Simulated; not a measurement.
Input:

Input:
```yaml
crystal:
  lattice:
    - [7.6054881154, 0.0, 0.0]
    - [-3.8027440577, 6.5865459161, 0.0]
    - [0.0, 0.0, 2.9053847123]
  atoms:
    - { symbol: Si, position: [0.2307869019, 0.8246988475, 0.75] }
    - { symbol: Si, position: [0.7692130981, 0.1753011525, 0.25] }
    - { symbol: Si, position: [0.4060880544, 0.2307869019, 0.25] }
    - { symbol: Si, position: [0.5939119456, 0.7692130981, 0.75] }
    - { symbol: Si, position: [0.1753011525, 0.4060880544, 0.75] }
    - { symbol: Si, position: [0.8246988475, 0.5939119456, 0.25] }
    - { symbol: N, position: [0.3333333333, 0.6666666667, 0.75] }
    - { symbol: N, position: [0.6666666667, 0.3333333333, 0.25] }
    - { symbol: N, position: [0.9688914155, 0.6697226872, 0.75] }
    - { symbol: N, position: [0.0311085845, 0.3302773128, 0.25] }
    - { symbol: N, position: [0.2991687282, 0.9688914155, 0.25] }
    - { symbol: N, position: [0.7008312718, 0.0311085845, 0.75] }
    - { symbol: N, position: [0.3302773128, 0.2991687282, 0.75] }
    - { symbol: N, position: [0.6697226872, 0.7008312718, 0.25] }
kpoints:
  mp_grid: { grid: [4, 4, 10] }
hamiltonian:
  xc: r2scan
  pseudopotentials: { kind: paw }
scf:
  occupations: { method: gaussian, width: 0.01 }
relax:
  f_tol: 0.01
  max_steps: 60
  cell: { stress_tol: 0.03 }
output: { eigenvalues: true }
```

Output (shortened):

```
Pseudopotential: Si, paw, valence charge 4
Pseudopotential: N, paw, valence charge 5
Functional definition: r2SCAN
Crystal: 14 atoms, lattice volume = 145.542 Å³
Basis set: ecut = 500 eV, 3695 PW (Γ), exchange–correlation on 240×240×96 points (64 copies of the dense FFT grid, shifted against one another)
Bands: 46, of which v1, the nominal top of the filled ones, is band 32 counted from 1 (31 counted from 0)
Symmetry: 12 space group operations
Space group: P63/m (ITA 176), of the structure as read, at distance tolerance 5.3e-5 Å
k-points: 24 of 160
SCF iter   1: F=—  HF=-6930.443966 eV  |F-HF|=—  |Δ(HF+E_count)|=         —  Δρ=7.86e-3  dr2=8.46e-2  dr2_τ=1.62e0  ethr=1.77e-3  ⟨swp⟩=7.2  Hψ=5660  notcnv=0  defer=19
preconditioner: auto → Resta (q_TF=auto, 2.379 Å⁻¹)
SCF iter   2: F=—  HF=-6930.856171 eV  |F-HF|=—  |Δ(HF+E_count)|=   4.12e-1  Δρ=5.62e-3  dr2=3.23e-2  dr2_τ=8.46e-4  ethr=1.32e-4  ⟨swp⟩=3.0  Hψ=2346  notcnv=0  defer=195
SCF iter   3: F=—  HF=-6930.852193 eV  |F-HF|=—  |Δ(HF+E_count)|=   3.98e-3  Δρ=7.56e-4  dr2=4.99e-4  dr2_τ=1.52e-4  ethr=5.05e-5  ⟨swp⟩=2.0  Hψ=1626  notcnv=0  defer=195
SCF iter   4: F=—  HF=-6930.852462 eV  |F-HF|=—  |Δ(HF+E_count)|=   2.69e-4  Δρ=1.82e-4  dr2=3.84e-5  dr2_τ=2.90e-6  ethr=7.80e-7  ⟨swp⟩=2.0  Hψ=1818  notcnv=0  defer=195
SCF iter   5: F=—  HF=-6930.852340 eV  |F-HF|=—  |Δ(HF+E_count)|=   1.22e-4  Δρ=7.80e-5  dr2=7.47e-6  dr2_τ=1.10e-6  ethr=5.99e-8  ⟨swp⟩=2.0  Hψ=1677  notcnv=0  defer=195
SCF iter   6: F=—  HF=-6930.852340 eV  |F-HF|=—  |Δ(HF+E_count)|=   4.20e-7  Δρ=2.15e-5  dr2=6.57e-7  dr2_τ=4.88e-8  ethr=1.17e-8  ⟨swp⟩=2.0  Hψ=1598  notcnv=0  defer=195
SCF iter   7: F=-6930.852340 eV  HF=-6930.852340 eV  |F-HF|=1.73e-9  |Δ(HF+E_count)|=   9.30e-8  Δρ=5.94e-6  dr2=5.75e-8  dr2_τ=3.33e-9  ethr=1.56e-10  ⟨swp⟩=14.0  Hψ=6170  notcnv=0
SCF 1 converged in 7 iterations: F = -6930.852340 eV  dr2 = 5.75e-8
relax step   1: F+E_penalty+E_count = -6930.85233972 eV  Δ(F+E_penalty+E_count) = +0.000e0 eV  max|allowed force component| = 1.046e-2 eV/Å  Δτ_max = 0.0000 Å  P = +0.024 GPa  Ω = 145.542 Å³  (7 SCF iters, dr2 threshold 1.00e-7 eV, accepted)
Crystal: 14 atoms, lattice volume = 145.557 Å³
iter 1 solved again at ethr=2.50e-8 eV; its pass at ethr=3.10e-3 eV (dr2=1.60e-5 eV) is discarded
SCF iter   1: F=—  HF=-6930.852498 eV  |F-HF|=—  |Δ(HF+E_count)|=         —  Δρ=1.24e-4  dr2=1.61e-5  dr2_τ=5.93e-5  ethr=2.50e-8  ⟨swp⟩=2.7  Hψ=4236  notcnv=0
preconditioner: auto → Resta (q_TF=auto, 2.379 Å⁻¹)
SCF iter   2: F=—  HF=-6930.852495 eV  |F-HF|=—  |Δ(HF+E_count)|=   3.12e-6  Δρ=7.35e-5  dr2=5.37e-6  dr2_τ=1.27e-7  ethr=2.50e-8  ⟨swp⟩=1.9  Hψ=1636  notcnv=0
SCF iter   3: F=—  HF=-6930.852362 eV  |F-HF|=—  |Δ(HF+E_count)|=   1.33e-4  Δρ=9.62e-6  dr2=7.81e-8  dr2_τ=1.76e-8  ethr=8.39e-9  ⟨swp⟩=2.4  Hψ=1795  notcnv=0
SCF iter   4: F=—  HF=-6930.852362 eV  |F-HF|=—  |Δ(HF+E_count)|=   2.05e-8  Δρ=3.33e-6  dr2=1.02e-8  dr2_τ=1.73e-9  ethr=1.07e-11  ⟨swp⟩=8.7  Hψ=5154  notcnv=0
SCF iter   5: F=-6930.852362 eV  HF=-6930.852362 eV  |F-HF|=3.58e-10  |Δ(HF+E_count)|=   5.31e-9  Δρ=1.19e-6  dr2=1.42e-9  dr2_τ=1.68e-10  ethr=1.07e-11  ⟨swp⟩=4.0  Hψ=3368  notcnv=0
SCF 2 converged in 5 iterations: F = -6930.852362 eV  dr2 = 1.42e-9
relax step   2: F+E_penalty+E_count = -6930.85236205 eV  Δ(F+E_penalty+E_count) = -2.233e-5 eV  max|allowed force component| = 5.605e-3 eV/Å  Δτ_max = 0.0007 Å  P = +0.008 GPa  Ω = 145.557 Å³  energy of the carried Pulay correction = -3.899e-6 eV  (5 SCF …
Crystal: 14 atoms, lattice volume = 145.557 Å³
iter 1 solved again at ethr=2.16e-7 eV; its pass at ethr=3.10e-3 eV (dr2=1.38e-4 eV) is discarded
SCF iter   1: F=—  HF=-6930.852503 eV  |F-HF|=—  |Δ(HF+E_count)|=         —  Δρ=1.57e-6  dr2=2.68e-9  dr2_τ=3.63e-10  ethr=2.16e-7  ⟨swp⟩=5.2  Hψ=9232  notcnv=0
preconditioner: auto → Resta (q_TF=auto, 2.379 Å⁻¹)
SCF iter   2: F=—  HF=-6930.852372 eV  |F-HF|=—  |Δ(HF+E_count)|=   1.31e-4  Δρ=9.34e-7  dr2=8.48e-10  dr2_τ=1.71e-10  ethr=4.18e-12  ⟨swp⟩=4.0  Hψ=2856  notcnv=0
SCF iter   3: F=—  HF=-6930.852372 eV  |F-HF|=—  |Δ(HF+E_count)|=  1.65e-10  Δρ=4.32e-7  dr2=1.94e-10  dr2_τ=1.24e-11  ethr=1.32e-12  ⟨swp⟩=2.5  Hψ=1805  notcnv=0
SCF iter   4: F=-6930.852372 eV  HF=-6930.852372 eV  |F-HF|=1.36e-11  |Δ(HF+E_count)|=  1.39e-10  Δρ=1.13e-7  dr2=1.85e-11  dr2_τ=1.40e-12  ethr=1.00e-12  ⟨swp⟩=4.2  Hψ=4217  notcnv=0
SCF 3 converged in 4 iterations: F = -6930.852372 eV  dr2 = 1.85e-11
relax step   3: F+E_penalty+E_count = -6930.85237224 eV  Δ(F+E_penalty+E_count) = -1.020e-5 eV  max|allowed force component| = 5.605e-3 eV/Å  Δτ_max = 0.0000 Å  P = +0.008 GPa  Ω = 145.557 Å³  stress off target by 1.88e-2 GPa  SCF on the basis re-selected at …
basis re-selected at this cell: Δ(F+E_penalty+E_count) = -1.020e-5 eV, ΔP =  0.000 GPa vs the last step
the relaxation is at rest under the 12 symmetry operations that the run kept from its start: a minimum is not shown …
SCF converged after 4 iterations
Stability not checked: this state was not tested for a lower state beside it, because too few of the mixer's solves of this state at the end of the SCF gave a …
Free energy (F): -6930.852372 eV
Harris-Foulkes:  -6930.852372 eV  (|F-HF|=1.36e-11)
Internal energy: -6930.852372 eV  (E = F + TS)
E sigma→0 (E₀):  -6930.852372 eV
Fermi energy:    10.542524 eV
--- Per-component energies (eV) ---
  E_band       = 28.600631
  E_kinetic    = 1360.346487
  E_local      = -2151.321346  (includes V_loc(G=0)·N_el)
  E_nonlocal   = 499.175152
  E_hartree    = 724.440137
  E_xc         = -804.489006
  E_vxc        = -1003.531895  (∫ρ·V_xc dr)
  E_paw        = -4153.307722  (= ΣΔE_a)
  E_vpaw       = -178.969223  (= ΣTr[D̂ρ^β])
  E_aug_tail   = 0.000169  (compensation charges beyond the density's cutoff)
  E_vtau       = 54.020952  (kinetic-family band-sum trace: ∫τ·v_τ [+ j·A + Jᵃ·Aᵃ] dr)
  E_ewald      = -2405.001129
  E_core_change = -0.695115  (= ΣΔE_core)
  E_smearing   =  0.000000  (= −TS)
  E_closure    =  0.000000  (closes the sum)
  Σ components = -6930.852372   (vs F -6930.852372, Δ=0.00e0)
  [band-id]    e_kinetic+e_local+e_nonlocal+2·e_hartree+e_vxc+e_vpaw+e_augmentation_tail+e_vtau = 28.600570   (vs E_band 28.600631, Δ=-6.10e-5)
--- Forces (eV/Å), atoms counted from 1 ---
  atom   1  Si    -0.00560529    -0.00012551     0.00000000
  atom   2  Si     0.00560529     0.00012551     0.00000000
  atom   3  Si    -0.00269395    -0.00491708     0.00000000
  atom   4  Si     0.00269395     0.00491708     0.00000000
  atom   5  Si     0.00291134    -0.00479157     0.00000000
  atom   6  Si    -0.00291134     0.00479157     0.00000000
  atom   7  N      0.00000000     0.00000000     0.00000000
  atom   8  N      0.00000000     0.00000000     0.00000000
  atom   9  N      0.00061756     0.00025697     0.00000000
  atom  10  N     -0.00061756    -0.00025697     0.00000000
  atom  11  N      0.00008624     0.00066330     0.00000000
  atom  12  N     -0.00008624    -0.00066330     0.00000000
  atom  13  N     -0.00053132     0.00040633     0.00000000
  atom  14  N      0.00053132    -0.00040633     0.00000000
  max |Σ_I F_I| component: 5.85e-18 eV/Å
--- Stress (GPa, compression-positive) ---
        0.002968       0.000007       0.000000
       -0.000007       0.002968       0.000000
        0.000000       0.000000       0.018842
  P = ⅓ Tr σ = 0.0083 GPa (0.083 kbar)
--- Band table (eV; the first three rows and the last of 24) ---
  k-point 0: bands = ["-11.0619", "-9.5906", "-9.5906", "-8.9378", "-8.7996", "-8.7996", "-7.5814", "-7.2767", "-0.2445", "-0.2445", "-0.1804", "0.5087", "0.5087", "2.0694", "2.0694", "2.9450", "3.3389", "3.8787", "3.8787", "4.0484", "4.0484", "4.6354", …
  k-point 1: bands = ["-10.9391", "-9.4814", "-9.4814", "-8.8528", "-8.7069", "-8.7069", "-7.5335", "-7.2601", "-0.2262", "-0.2262", "-0.0986", "0.5332", "0.5332", "2.1165", "2.1165", "2.8209", "2.9608", "3.5333", "3.5333", "3.6247", "3.6247", "4.5020", …
  k-point 2: bands = ["-10.5805", "-9.1684", "-9.1684", "-8.6177", "-8.4508", "-8.4508", "-7.4105", "-7.2446", "-0.2942", "-0.2942", "0.1288", "0.4735", "0.4735", "1.7354", "2.1551", "2.1551", "2.7314", "2.7314", "2.7463", "2.9806", "2.9806", "3.8552", …
  k-point 23: bands = ["-8.5293", "-8.5293", "-7.9464", "-7.9464", "-7.9090", "-7.9090", "-7.2762", "-7.2762", "-1.3087", "-1.3087", "-0.8211", "-0.8211", "-0.2392", "-0.2392", "1.2885", "1.2885", "1.9320", "1.9320", "2.9200", "2.9200", "3.3839", "3.3839", …
--- Relaxed structure (2 steps of the walk, 2 accepted, 1 SCFs on fresh bases) ---
  F+E_penalty+E_count = -6930.85237224 eV   max|allowed force component| = 5.605e-3 eV/Å   (the final SCF, on the basis selected at the relaxed cell)
  cell:  # Å, volume = 145.5570 Å³
    - [7.605674114747165, 0.0, 0.0]
    - [-3.8028370573735826, 6.586706996276766, 0.0]
    - [0.0, 0.0, 2.905541012741804]
  atoms:
    - { symbol: Si, position: [0.2306874727284989, 0.8246226402587881, 0.7500000000000001] }
    - { symbol: Si, position: [0.7693125272715012, 0.17537735974121196, 0.25] }
    - { symbol: Si, position: [0.40606483246971087, 0.2306874727284989, 0.25] }
    - { symbol: Si, position: [0.5939351675302892, 0.769312527271501, 0.7500000000000001] }
    - { symbol: Si, position: [0.17537735974121194, 0.4060648324697108, 0.7500000000000001] }
    - { symbol: Si, position: [0.8246226402587882, 0.5939351675302892, 0.25] }
    - { symbol: N, position: [0.3333333333333333, 0.6666666666666667, 0.7500000000000001] }
    - { symbol: N, position: [0.6666666666666667, 0.3333333333333333, 0.25] }
    - { symbol: N, position: [0.9687945538967568, 0.6696919421141376, 0.7500000000000001] }
    - { symbol: N, position: [0.031205446103243245, 0.33030805788586237, 0.25] }
    - { symbol: N, position: [0.2991026117826191, 0.9687945538967568, 0.25] }
    - { symbol: N, position: [0.7008973882173811, 0.03120544610324329, 0.7500000000000001] }
    - { symbol: N, position: [0.33030805788586237, 0.29910261178261904, 0.7500000000000001] }
    - { symbol: N, position: [0.6696919421141377, 0.700897388217381, 0.25] }
```

Cost: very roughly 50 core-seconds on shared cores.

Space group P6_3/m. The r²SCAN relaxation kept the symmetry of its start.

Potentials: the later of the program's two PAW sets.

The program is a plane-wave DFT code.
